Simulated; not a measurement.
InP (wurtzite)

```yaml
crystal:
  lattice:
    - [4.14866, 0.00000, 0.00000]
    - [-2.07433, 3.59284, 0.00000]
    - [0.00000, 0.00000, 6.81004]
  atoms:
    - { symbol: In, position: [0.66667, 0.33333, 0.99989] }
    - { symbol: In, position: [0.33333, 0.66667, 0.49989] }
    - { symbol: P, position: [0.66667, 0.33333, 0.62531] }
    - { symbol: P, position: [0.33333, 0.66667, 0.12531] }
```

The slice is a (1 -1 0 0) plane (indices of the conventional cell) through the point (0.667, 0.333, 0.625) (fractional), spanned by u = [110] and v = [001] in vectors of this cell: u (4.15 Å) and v (6.81 Å, at 90° to u). It covers one period; positions are fractions (u, v).

The numbers are results of PBEsol (plane waves to 420 eV, PAW, scalar-relativistic), not measurements. k mesh 9×9×5. Inside the PAW spheres the values are not all-electron values, and peaks at nuclei hang on which shells count as valence. InP was placed on the wurtzite prototype; this phase is known from nanowires, while bulk InP at ambient conditions is zincblende (space group No. 216). InP was relaxed with its symmetry unable to fall.

Three fields on this plane, each scaled to ten steps between its own extremes (0 low, 9 high; the total valence density on a logarithmic scale, the potential cut 8 eV below its top; x marks points blanked near nuclei; v = 0 in the bottom row):

Map A
```
|xxxx9852222589xxx|
|xxxx9742222479xxx|
|xxx986322223689xx|
|x8886422222246888|
|66664322222234666|
|44332222222222334|
|11111111221111111|
|00000011221100000|
|00000112332110000|
|00001123443211000|
|11112345555432111|
|22223456666543222|
|22223567777653222|
|xxx235777777532xx|
|xxxx2467777642xxx|
|xxxx2367777632xxx|
|xxxxx24666642xxxx|
|xxxxx23444432xxxx|
|xxxx2222222222xxx|
|xxxx2211111122xxx|
|xxx221100001122xx|
|22232100000012322|
|77764210000124677|
|x9986410000146899|
|xxx975310013579xx|
|xxxx8642112468xxx|
|xxxx9752112579xxx|
|xxxxx85322358xxxx|
```

Map B
```
|xxxx9866556689xxx|
|xxxx9766666679xxx|
|xxx987666666789xx|
|x8877666666667788|
|66655555665555566|
|44444444554444444|
|22222333443332222|
|01111223333221111|
|00011223333221100|
|11112234444322111|
|22233345555433322|
|55444555665554445|
|87765666666665677|
|xxx876677776678xx|
|xxxx8777777778xxx|
|xxxx9776666779xxx|
|xxxxx76666667xxxx|
|xxxxx75544557xxxx|
|xxxx8644334468xxx|
|xxxx7532222357xxx|
|xxx864211112468xx|
|99875320000235789|
|99875320000235789|
|x9976421001246799|
|xxx875321123578xx|
|xxxx8643223468xxx|
|xxxx9754334579xxx|
|xxxxx76544567xxxx|
```

Map C
```
|xxxx0455445540xxx|
|xxxx1553223551xxx|
|xxx045421124540xx|
|x0256642112466520|
|55677653223567765|
|88888765445678888|
|99999876666789999|
|99999988778899999|
|99999998888999999|
|89999998888999999|
|77889988778899887|
|44578887667888754|
|00146776556776410|
|xxx035655556530xx|
|xxxx0466556640xxx|
|xxxx0256666520xxx|
|xxxxx25777752xxxx|
|xxxxx26888862xxxx|
|xxxx0368998630xxx|
|xxxx0478998740xxx|
|xxx036899998630xx|
|00136899999986310|
|12457899999987542|
|x0147899999987410|
|xxx058999999850xx|
|xxxx2689999862xxx|
|xxxx0578888750xxx|
|xxxxx46666664xxxx|
```

Assign the maps to these fields: electron localisation function (ELF); valence electron density; electrostatic potential energy of an electron, from the cell's mean.

A is the electron localisation function (ELF); B is the valence electron density; C is the electrostatic potential energy of an electron, from the cell's mean.
